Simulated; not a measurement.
CrN:
```
CELL_PARAMETERS angstrom
      2.67167     0.00000     0.00000
     -1.33584     2.31374     0.00000
      0.00000     0.00000     2.57495
ATOMIC_POSITIONS crystal
  Cr 0.66667 0.33333 0.50000
  N  0.33333 0.66667 0.00000
```
The run started spin-polarised and ended ferromagnetic, with 0.44 μB per cell.

Relaxed with r²SCAN. Special points in fractions of this cell's reciprocal vectors: Γ (0.000, 0.000, 0.000); M (0.500, 0.000, 0.000); K (0.333, 0.333, 0.000); A (0.000, 0.000, 0.500); L (0.500, 0.000, 0.500); H (0.333, 0.333, 0.500).

Problem. List the band energies nearest the Fermi level at these points for r²SCAN in a plane-wave PAW code.

Solution. In eV from the Fermi level; about four levels below and three above (degenerate sets whole), none deeper than 8.9 eV; … stands for higher levels left out; points with the same levels are listed once.

| k | below | above |
|---|---|---|
| Γ ↑ | -4.41 -2.75 -0.21 -0.21 | … |
| M ↑ | -5.42 -3.98 -3.54 -0.59 | 0.79 1.01 … |
| K ↑ | -5.37 -1.38 -1.20 -0.31 | 0.25 … |
| A ↑ | -4.23 -4.23 -1.88 -1.88 | 0.54 … |
| L ↑ | -8.22 -7.50 -6.31 -1.50 | 0.58 0.99 1.94 |
| H ↑ | -7.92 -5.11 -1.91 | 0.73 1.20 2.58 |
| Γ ↓ | -4.91 -4.91 -4.22 -2.89 | 0.75 0.75 … |
| M ↓ | -5.16 -3.68 -3.64 | 0.34 1.42 1.43 |
| K ↓ | -5.12 -0.73 -0.49 -0.10 | 0.85 … |
| A ↓ | -3.96 -3.96 -1.29 -1.29 | 0.78 … |
| L ↓ | -8.16 -7.52 -6.07 -1.25 | 1.27 1.37 2.66 |
| H ↓ | -8.84 -7.88 -5.21 -1.45 | 1.06 2.04 3.11 |

Space group P-6m2. The workflow started from a Materials Project entry (that database holds measured and hypothetical structures alike); the Crystallography Open Database copy checked does not list it. COD files the formula under space group No. 225, so this cell is another polymorph or a model. Its standing as an ambient phase is unchecked. Symmetry was held in the r²SCAN relaxation; whether a distortion lowers the energy is not shown. The final state is ferromagnetic, the only order run, not a proven ground state. The cell computed holds one magnetic atom, so no antiferromagnetic order was within reach. Other orbital occupations within this spin state were not tried. No Hubbard U is applied. For itinerant 3d metals, meta-GGAs of the SCAN family and hybrids are commonly reported to give too large moments.

Potentials: the later of the program's two PAW sets.
